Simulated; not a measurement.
**HgI2 (space group P4_2/nmc), map of one atom of the cell**

Relaxed HgI2 (space group P4_2/nmc):

```
HgI2
1.0
    4.41365     0.00000     0.00000
    0.00000     4.41365     0.00000
    0.00000     0.00000    12.34450
Hg I
2 4
Direct
  0.00000   0.00000   0.50000
  0.50000   0.50000   0.00000
  0.50000   0.00000   0.14420
  0.50000   0.00000   0.64420
  0.00000   0.50000   0.35580
  0.00000   0.50000   0.85580
```

Two-dimensional scan of atom 4 (I, nearest neighbour Hg at 2.835 Å; its periodic images, 4.4 Å or more away, move with it): u runs along (0.707, 0.707, 0.000), v along (0.000, 0.000, 1.000) (Cartesian). Cell and other atoms are fixed.

The numbers are results of PBE-D3(BJ) (plane waves to 420 eV, PAW, scalar-relativistic), not measurements. k mesh 6×6×3 (Γ-centred), Fermi-Dirac smearing 0.05 eV. Energies are smeared free energies. Fu and Fv are the components of the force on the atom. HgI2 was relaxed with its symmetry unable to fall. Spin-orbit coupling is left out, though Hg and I are heavy. ΔE is measured from the undisplaced structure. Axes are in Å.

ΔE (eV/cell), with u across and v down:

```
v \ u   -0.430  -0.287  -0.143  0.000  0.143  0.287  0.430
------  ------  ------  ------  -----  -----  -----  -----
-0.430   1.021   0.707   0.515  0.450  0.515  0.707  1.021
-0.287   0.584   0.368   0.235  0.191  0.235  0.368  0.584
-0.143   0.313   0.166   0.075  0.045  0.075  0.166  0.313
0.000    0.183   0.082   0.021  0.000  0.021  0.082  0.183
0.143    0.171   0.099   0.056  0.041  0.056  0.099  0.171
0.287    0.256   0.198   0.165  0.154  0.165  0.198  0.256
0.430    0.416   0.364   0.333  0.324  0.333  0.364  0.416
```

Fv (eV/Å), with u across and v down:

```csv
v \ u,-0.430,-0.287,-0.143,0.000,0.143,0.287,0.430
-0.430,3.67,2.88,2.40,2.24,2.40,2.88,3.67
-0.287,2.44,1.87,1.52,1.40,1.52,1.87,2.44
-0.143,1.37,0.98,0.73,0.65,0.73,0.98,1.37
0.000,0.47,0.21,0.05,0.00,0.05,0.21,0.47
0.143,-0.28,-0.43,-0.52,-0.55,-0.52,-0.43,-0.28
0.287,-0.88,-0.94,-0.99,-1.00,-0.99,-0.94,-0.88
0.430,-1.34,-1.35,-1.35,-1.36,-1.35,-1.35,-1.34
```

Key numbers:

| Quantity | Value |
|---|---|
| Principal force constants in the plane (five-point differences of the forces) | 2.0 and 4.2 eV/Å² |
| Softest direction at the centre | along u |
| Centre of the map | a minimum |
| Lowest place on the grid | u = 0.000 Å, v = 0.000 Å (0 meV/cell) |
| Highest place on the grid, met at several equal points | u = -0.430 Å, v = -0.430 Å; u = 0.430 Å, v = -0.430 Å (1021 meV/cell) |

(A displaced cell: forces are minus the slopes of the energy, force constants its curvatures, and phonons follow from these.)
